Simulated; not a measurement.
ScSi, in the lowest among the structures calculated here: Cmcm (No. 63), oS8; a = 3.9473 Å, b = 9.8220 Å, c = 3.6395 Å, α = 90.00°, β = 90.00°, γ = 90.00°; Sc 4c (0.000, 0.139, 0.750); Si 4c (0.000, 0.581, 0.250). Level of theory: PBEsol (plane waves to 420 eV, PAW, scalar-relativistic). Element references, the lowest calculated here: Si (Fd-3m), Sc (P6₃/mmc).

What formation energy of this Cmcm form of ScSi from the elements does PBEsol give?

-0.91 eV/atom.

Static energies, no anion corrections, no zero-point energy. Values are rounded to 0.01 eV/atom. The compounds carry no spin polarisation.
